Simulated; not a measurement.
Input file for the program:

Input:
```yaml
crystal:
  lattice:
    - [3.4507339993, 0.0, 0.0]
    - [-1.7253669996, 2.9884233051, 0.0]
    - [0.0, 0.0, 45.0]
  periodic: [true, true, false]
  atoms:
    - { symbol: P, position: [0.3333333333, 0.6666666667, 0.3965317833] }
    - { symbol: Si, position: [0.6666666667, 0.3333333333, 0.418121811] }
    - { symbol: P, position: [0.6666666667, 0.3333333333, 0.4674596762] }
    - { symbol: Ta, position: [0.0, 0.0, 0.5] }
    - { symbol: P, position: [0.6666666667, 0.3333333333, 0.5325403238] }
    - { symbol: Si, position: [0.6666666667, 0.3333333333, 0.581878189] }
    - { symbol: P, position: [0.3333333333, 0.6666666667, 0.6034682167] }
kpoints:
  mp_grid: { grid: [24, 24, 1] }
hamiltonian:
  xc: r2scan
  dispersion: d4
  pseudopotentials: { kind: paw }
scf:
  occupations: { method: gaussian, width: 0.05 }
relax:
  f_tol: 0.005
  max_steps: 150
output:
  eigenvalues: true
  stress: true
  write_potential: true
  volumetric_format: []
```

Output (shortened):

```
WARN output.stress: scf.convergence.dr2_threshold = 2.5e-8 eV (the default of a walk held to its f_tol) is looser than the 7e-10 eV advised for a printed …
Pseudopotential: P, paw, valence charge 5
Pseudopotential: Si, paw, valence charge 4
Pseudopotential: Ta, paw, valence charge 13
Functional definition: r2SCAN
Crystal: 7 atoms, lattice volume = 464.051 Å³
Basis set: ecut = 500 eV, 11829 PW (Γ), exchange–correlation on 108×108×1440 points (64 copies of the dense FFT grid, shifted against one another)
Bands: 28, of which v1, the nominal top of the filled ones, is band 21 counted from 1 (20 counted from 0)
Symmetry: 12 space group operations
Space group: P-6m2 (ITA 187), of the structure as read, at distance tolerance 7.7e-5 Å
k-points: 61 of 576 (time reversal used)
SCF iter   1: F=—  HF=-14262.238785 eV  |F-HF|=—  |Δ(HF+E_count)|=         —  Δρ=3.37e-3  dr2=6.92e-2  dr2_τ=8.69e-2  ethr=1.77e-3  ⟨swp⟩=15.6  Hψ=16000  notcnv=0
preconditioner: auto → LDOS
SCF iter   2: F=—  HF=-14262.349133 eV  |F-HF|=—  |Δ(HF+E_count)|=   1.10e-1  Δρ=1.57e-3  dr2=5.38e-2  dr2_τ=2.06e-3  ethr=1.69e-4  ⟨swp⟩=4.7  Hψ=5377  notcnv=0  defer=124
SCF iter   3: F=—  HF=-14262.341013 eV  |F-HF|=—  |Δ(HF+E_count)|=   8.12e-3  Δρ=6.64e-4  dr2=7.48e-3  dr2_τ=5.54e-5  ethr=1.31e-4  ⟨swp⟩=3.1  Hψ=3051  notcnv=0  defer=124
SCF iter   4: F=—  HF=-14262.340321 eV  |F-HF|=—  |Δ(HF+E_count)|=   6.92e-4  Δρ=2.95e-4  dr2=6.94e-4  dr2_τ=2.33e-5  ethr=1.82e-5  ⟨swp⟩=3.1  Hψ=3065  notcnv=0  defer=124
SCF iter   5: F=—  HF=-14262.340496 eV  |F-HF|=—  |Δ(HF+E_count)|=   1.75e-4  Δρ=1.09e-4  dr2=1.90e-4  dr2_τ=1.09e-6  ethr=1.69e-6  ⟨swp⟩=3.3  Hψ=3462  notcnv=0  defer=124
SCF iter   6: F=—  HF=-14262.340525 eV  |F-HF|=—  |Δ(HF+E_count)|=   2.87e-5  Δρ=3.07e-5  dr2=7.06e-6  dr2_τ=5.67e-8  ethr=4.64e-7  ⟨swp⟩=2.9  Hψ=3075  notcnv=0  defer=124
SCF iter   7: F=-14262.340530 eV  HF=-14262.340530 eV  |F-HF|=1.96e-7  |Δ(HF+E_count)|=   4.75e-6  Δρ=7.55e-6  dr2=4.52e-7  dr2_τ=9.44e-9  ethr=1.52e-9  ⟨swp⟩=27.6  Hψ=25676  notcnv=0
SCF 1 converged in 7 iterations: F = -14262.340530 eV  dr2 = 4.52e-7
relax step   1: F+E_penalty+E_count = -14262.34053011 eV  Δ(F+E_penalty+E_count) = +0.000e0 eV  max|allowed force component| = 4.945e-1 eV/Å  Δτ_max = 0.0000 Å  (7 SCF iters, dr2 threshold 6.25e-7 eV, accepted)
Crystal: 7 atoms, lattice volume = 464.051 Å³
iter 1 solved again at ethr=1.60e-4 eV; its pass at ethr=3.10e-3 eV (dr2=6.57e-2 eV) is discarded
SCF iter   1: F=—  HF=-14262.370750 eV  |F-HF|=—  |Δ(HF+E_count)|=         —  Δρ=2.89e-3  dr2=6.30e-2  dr2_τ=1.78e-2  ethr=1.60e-4  ⟨swp⟩=3.0  Hψ=8724  notcnv=0  defer=122
preconditioner: auto → LDOS
SCF iter   2: F=—  HF=-14262.362344 eV  |F-HF|=—  |Δ(HF+E_count)|=   8.41e-3  Δρ=1.05e-3  dr2=1.82e-2  dr2_τ=6.20e-4  ethr=1.54e-4  ⟨swp⟩=3.1  Hψ=3270  notcnv=0  defer=122
SCF iter   3: F=—  HF=-14262.360346 eV  |F-HF|=—  |Δ(HF+E_count)|=   2.00e-3  Δρ=5.32e-4  dr2=7.74e-3  dr2_τ=4.56e-5  ethr=4.43e-5  ⟨swp⟩=3.0  Hψ=3794  notcnv=0  defer=122
SCF iter   4: F=—  HF=-14262.359490 eV  |F-HF|=—  |Δ(HF+E_count)|=   8.56e-4  Δρ=2.18e-4  dr2=1.28e-3  dr2_τ=2.35e-6  ethr=1.89e-5  ⟨swp⟩=2.4  Hψ=2392  notcnv=0  defer=122
SCF iter   5: F=—  HF=-14262.359407 eV  |F-HF|=—  |Δ(HF+E_count)|=   8.30e-5  Δρ=6.81e-5  dr2=7.11e-5  dr2_τ=4.00e-7  ethr=3.11e-6  ⟨swp⟩=2.4  Hψ=2617  notcnv=0  defer=122
SCF iter   6: F=-14262.359410 eV  HF=-14262.359413 eV  |F-HF|=3.17e-6  |Δ(HF+E_count)|=   6.41e-6  Δρ=2.09e-5  dr2=5.23e-6  dr2_τ=5.46e-8  ethr=3.73e-8  ⟨swp⟩=32.4  Hψ=27630  notcnv=0
SCF 2 converged in 6 iterations: F = -14262.359410 eV  dr2 = 5.23e-6
  Residual-converged pass: ⟨swp⟩=1.1  Hψ=1959  notcnv=0  max |occ|·‖R‖ = 7.0e-9 eV (tolerance 1.0e-8 eV)  dr2=5.23e-6  dr2_τ=5.46e-8  dr2_onsite=2.31e-8  max |Δocc| = 2.9e-10
relax step   2: F+E_penalty+E_count = -14262.35941013 eV  Δ(F+E_penalty+E_count) = -1.888e-2 eV  max|allowed force component| = 2.041e-1 eV/Å  Δτ_max = 0.0713 Å  (6 SCF iters, dr2 threshold 1.53e-5 eV, accepted)
Crystal: 7 atoms, lattice volume = 464.051 Å³
SCF iter   1: F=—  HF=-14262.363157 eV  |F-HF|=—  |Δ(HF+E_count)|=         —  Δρ=1.05e-3  dr2=5.45e-3  dr2_τ=1.64e-3  ethr=1.88e-4  ⟨swp⟩=4.1  Hψ=4646  notcnv=0  defer=125
preconditioner: auto → LDOS
SCF iter   2: F=—  HF=-14262.365211 eV  |F-HF|=—  |Δ(HF+E_count)|=   2.05e-3  Δρ=3.20e-4  dr2=1.20e-3  dr2_τ=6.24e-5  ethr=1.33e-5  ⟨swp⟩=3.4  Hψ=4534  notcnv=0  defer=125
SCF iter   3: F=—  HF=-14262.365136 eV  |F-HF|=—  |Δ(HF+E_count)|=   7.45e-5  Δρ=1.55e-4  dr2=6.91e-4  dr2_τ=3.12e-6  ethr=2.93e-6  ⟨swp⟩=3.0  Hψ=3159  notcnv=0  defer=125
SCF iter   4: F=—  HF=-14262.365054 eV  |F-HF|=—  |Δ(HF+E_count)|=   8.27e-5  Δρ=6.93e-5  dr2=1.07e-4  dr2_τ=2.80e-7  ethr=1.69e-6  ⟨swp⟩=2.3  Hψ=2187  notcnv=0  defer=125
SCF iter   5: F=—  HF=-14262.365050 eV  |F-HF|=—  |Δ(HF+E_count)|=   3.62e-6  Δρ=1.78e-5  dr2=3.83e-6  dr2_τ=6.90e-8  ethr=2.62e-7  ⟨swp⟩=2.5  Hψ=2653  notcnv=0  defer=125
SCF iter   6: F=-14262.365050 eV  HF=-14262.365051 eV  |F-HF|=5.85e-7  |Δ(HF+E_count)|=   9.83e-7  Δρ=6.98e-6  dr2=8.52e-7  dr2_τ=4.15e-9  ethr=6.35e-9  ⟨swp⟩=28.3  Hψ=23404  notcnv=0
SCF 3 converged in 6 iterations: F = -14262.365050 eV  dr2 = 8.52e-7
relax step   3: F+E_penalty+E_count = -14262.36505039 eV  Δ(F+E_penalty+E_count) = -5.640e-3 eV  max|allowed force component| = 2.037e-2 eV/Å  Δτ_max = 0.0220 Å  (6 SCF iters, dr2 threshold 2.60e-6 eV, accepted)
Crystal: 7 atoms, lattice volume = 464.051 Å³
SCF iter   1: F=—  HF=-14262.365050 eV  |F-HF|=—  |Δ(HF+E_count)|=         —  Δρ=2.91e-5  dr2=1.73e-5  dr2_τ=1.33e-6  ethr=6.49e-8  ⟨swp⟩=3.6  Hψ=4519  notcnv=0
preconditioner: auto → LDOS
SCF iter   2: F=—  HF=-14262.365075 eV  |F-HF|=—  |Δ(HF+E_count)|=   2.49e-5  Δρ=2.07e-5  dr2=8.86e-6  dr2_τ=2.86e-7  ethr=4.21e-8  ⟨swp⟩=2.9  Hψ=3355  notcnv=0
SCF iter   3: F=—  HF=-14262.365074 eV  |F-HF|=—  |Δ(HF+E_count)|=   1.17e-6  Δρ=5.66e-6  dr2=7.29e-7  dr2_τ=7.58e-9  ethr=2.16e-8  ⟨swp⟩=2.4  Hψ=2533  notcnv=0
SCF iter   4: F=—  HF=-14262.365074 eV  |F-HF|=—  |Δ(HF+E_count)|=   1.16e-7  Δρ=1.69e-6  dr2=3.05e-8  dr2_τ=2.30e-10  ethr=1.78e-9  ⟨swp⟩=3.3  Hψ=3205  notcnv=0
SCF iter   5: F=-14262.365074 eV  HF=-14262.365074 eV  |F-HF|=2.05e-9  |Δ(HF+E_count)|=   1.66e-8  Δρ=5.72e-7  dr2=1.85e-9  dr2_τ=1.39e-11  ethr=6.32e-11  ⟨swp⟩=19.1  Hψ=18228  notcnv=0
SCF 4 converged in 5 iterations: F = -14262.365074 eV  dr2 = 1.85e-9
relax step   4: F+E_penalty+E_count = -14262.36507362 eV  Δ(F+E_penalty+E_count) = -2.323e-5 eV  max|allowed force component| = 4.213e-3 eV/Å  Δτ_max = 0.0006 Å  (5 SCF iters, accepted)
Crystal: 7 atoms, lattice volume = 464.051 Å³
iter 1 solved again at ethr=4.54e-12 eV; its pass at ethr=3.10e-3 eV (dr2=1.86e-9 eV) is discarded
SCF iter   1: F=—  HF=-14262.365074 eV  |F-HF|=—  |Δ(HF+E_count)|=         —  Δρ=5.73e-7  dr2=1.85e-9  dr2_τ=1.41e-11  ethr=4.54e-12  ⟨swp⟩=2.6  Hψ=10100  notcnv=0
preconditioner: auto → LDOS
SCF iter   2: F=-14262.365074 eV  HF=-14262.365074 eV  |F-HF|=3.17e-10  |Δ(HF+E_count)|=   2.39e-9  Δρ=2.08e-7  dr2=4.44e-10  dr2_τ=1.18e-11  ethr=4.51e-12  ⟨swp⟩=12.2  Hψ=13854  notcnv=0
SCF 5 converged in 2 iterations: F = -14262.365074 eV  dr2 = 4.44e-10
WARN: The output density's exchange-correlation potential varies sharply where the density is thin …
the relaxation is at rest under the 12 symmetry operations that the run kept from its start: a minimum is not shown …
SCF converged after 2 iterations
Stability not checked: this state was not tested for a lower state beside it, because too few of the mixer's solves of this state at the end of the SCF gave a …
Free energy (F): -14262.365074 eV
Harris-Foulkes:  -14262.365074 eV  (|F-HF|=3.17e-10)
Internal energy: -14262.362468 eV  (E = F + TS)
E sigma→0 (E₀):  -14262.363771 eV
Entropy (-TS):   -0.002606 eV (-0.372 meV/atom)
Fermi energy:    -5.346184 eV
--- Per-component energies (eV) ---
  E_band       = -755.717935
  E_kinetic    = 737.865005
  E_local      = -116698.146855  (includes V_loc(G=0)·N_el)
  E_nonlocal   = 198.541658
  E_hartree    = 57862.064652
  E_xc         = -544.998931
  E_vxc        = -587.765021  (∫ρ·V_xc dr)
  E_paw        = -11765.851347  (= ΣΔE_a)
  E_vpaw       = -157.707153  (= ΣTr[D̂ρ^β])
  E_aug_tail   = 0.000092  (compensation charges beyond the density's cutoff)
  E_vtau       = 27.360592  (kinetic-family band-sum trace: ∫τ·v_τ [+ j·A + Jᵃ·Aᵃ] dr)
  E_ewald      = 55950.231863
  E_disp       = -0.796090  (pairwise vdW)
  E_core_change = -1.272515  (= ΣΔE_core)
  E_smearing   = -0.002606  (= −TS)
  E_closure    = 0.000000  (closes the sum)
  Σ components = -14262.365074   (vs F -14262.365074, Δ=0.00e0)
  [band-id]    e_kinetic+e_local+e_nonlocal+2·e_hartree+e_vxc+e_vpaw+e_augmentation_tail+e_vtau = -755.722378   (vs E_band -755.717935, Δ=-4.44e-3)
--- Forces (eV/Å), atoms counted from 1 ---
  atom   1  P      0.00000000     0.00000000     0.00010765
  atom   2  Si     0.00000000     0.00000000     0.00321008
  atom   3  P      0.00000000     0.00000000    -0.00418704
  atom   4  Ta     0.00000000     0.00000000     0.00000000
  atom   5  P      0.00000000     0.00000000     0.00418704
  atom   6  Si     0.00000000     0.00000000    -0.00321008
  atom   7  P      0.00000000     0.00000000    -0.00010765
  max |Σ_I F_I| component: 3.89e-16 eV/Å
--- 2D stress c σ (N/m, compression-positive) ---
        5.998364       0.000000       0.000000
        0.000000       5.998364       0.000000
        0.000000       0.000000       0.000000
  P = ½ c Tr σ = 5.9984 N/m
--- Band table (eV; the first three rows and the last of 61) ---
  k-point 0: bands = ["-74.7052", "-40.5794", "-40.5794", "-40.5437", "-19.8332", "-19.7571", "-18.0802", "-16.4799", "-12.9521", "-10.7907", "-8.7646", "-7.4806", "-7.4806", "-6.7805", "-6.6413", "-6.6413", "-6.5231", "-6.5231", "-5.9334", "-5.9334", …
  k-point 1: bands = ["-74.7051", "-40.5834", "-40.5803", "-40.5430", "-19.8072", "-19.7314", "-18.0536", "-16.4675", "-12.9297", "-10.7828", "-8.7433", "-7.5662", "-7.4604", "-6.8859", "-6.7575", "-6.7199", "-6.7006", "-6.5737", "-5.9702", "-5.9650", …
  k-point 2: bands = ["-74.7046", "-40.5952", "-40.5831", "-40.5409", "-19.7294", "-19.6547", "-17.9746", "-16.4307", "-12.8640", "-10.7609", "-8.6818", "-7.8199", "-7.4065", "-7.3765", "-7.1999", "-6.8615", "-6.8448", "-6.7053", "-6.0765", "-6.0647", …
  k-point 60: bands = ["-74.6947", "-40.7577", "-40.7244", "-40.4963", "-16.3769", "-16.2239", "-16.2234", "-16.0919", "-13.8476", "-13.4779", "-11.3750", "-11.3077", "-10.2507", "-9.8839", "-9.5257", "-9.1349", "-8.9312", "-7.5545", "-7.2822", "-7.1571", …
  ° read free of the cell's end (the report's vacuum.weakly_bound_levels)
--- Relaxed structure (4 steps of the walk, 4 accepted, 0 SCFs on fresh bases) ---
  F+E_penalty+E_count = -14262.36507362 eV   max|allowed force component| = 4.213e-3 eV/Å
  cell:  # Å, volume = 464.0514 Å³
    - [3.4507339993020363, -2.8867653976044803e-11, 0.0]
    - [-1.7253669996260181, 2.9884233051126703, 0.0]
    - [0.0, 0.0, 45.0]
  atoms:
    - { symbol: P, position: [0.33333333333333326, 0.6666666666666666, 0.3953557255564182] }
    - { symbol: Si, position: [0.6666666666666666, 0.33333333333333326, 0.4176111809933823] }
    - { symbol: P, position: [0.6666666666666666, 0.33333333333333326, 0.4667999110618547] }
    - { symbol: Ta, position: [-5.286776307823467e-17, -4.758098676895717e-17, 0.5] }
    - { symbol: P, position: [0.6666666666666666, 0.33333333333333326, 0.5332000889381454] }
    - { symbol: Si, position: [0.6666666666666666, 0.33333333333333326, 0.5823888190066178] }
    - { symbol: P, position: [0.33333333333333326, 0.6666666666666666, 0.6046442744435818] }
```

Cost: around 20 core-minutes (rough) on shared cores.

This run is a variant of the relaxed cell: strain -2 % along x, -2 % along y, atoms relaxed.

The layer was typed in or built on a layer type; whether it exists free-standing was not checked. The strained cell keeps its size and symmetry. The run was not spin-polarised, so a magnetic state was not tried.

Potentials: the later of the program's two PAW sets.

The program is a plane-wave DFT code.
